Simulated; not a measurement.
GaN:
```cif
data_GaN
_chemical_formula_sum 'Ga1 N1'
_space_group_name_H-M_alt 'P 1'
_space_group_IT_number 1
_cell_length_a 3.01795
_cell_length_b 3.01795
_cell_length_c 3.01795
_cell_angle_alpha 60.000
_cell_angle_beta 60.000
_cell_angle_gamma 60.000
loop_
_space_group_symop_operation_xyz
  'x, y, z'
loop_
_atom_site_label
_atom_site_type_symbol
_atom_site_fract_x
_atom_site_fract_y
_atom_site_fract_z
_atom_site_occupancy
Ga1 Ga 0.50000 0.50000 0.50000 1
N1 N 0.00000 0.00000 0.00000 1
```

This is the PBE-relaxed structure.

Task: All from PBE in a plane-wave PAW code, unless another level is named. Give the smallest direct gap on the standard path.

Result: 2.38 eV.

Task: Predict the electron effective mass.

Result: 0.17, 0.17, 0.45 mₑ (principal values).

Task: Next, the band gap?

Result: 0.41 eV (indirect).

Task: What about the weight of the valence-edge state by species (Voronoi cells)?

Result: N 90 %, Ga 10 %.

Space group Fm-3m (rock salt). This is a known high-pressure phase of the composition, computed here at zero pressure and temperature. Symmetry was held in the PBE relaxation; whether a distortion lowers the energy is not shown. The volume moved by -25 % from the start of the relaxation. Scalar-relativistic: spin–orbit coupling is off unless named, which matters more the heavier the elements.

Potentials: the later of the program's two PAW sets.
